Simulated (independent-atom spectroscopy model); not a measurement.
Model calculation of the refractive index n = 1 − δ + i β from Henke atomic scattering factors, independent atoms; the tables cover 30 eV to 30 keV.

The intended calculation: RbVH₄O₂F₄, density 2.977 g/cm³, photon energy 9251.7 eV.

Question: This was typed. What does the program do?

```yaml
formula: RbVH4O2F4
density: 2977   # g/cm3
photon_energy: 9251.7   # eV
```

Answer: It runs and returns δ = 6.738e-03, β = 1.856e-04. The density was typed in kg/m³, 1000 times too large, and δ and β scale with it. The sound input gives δ = 6.738e-06 and β = 1.856e-07.
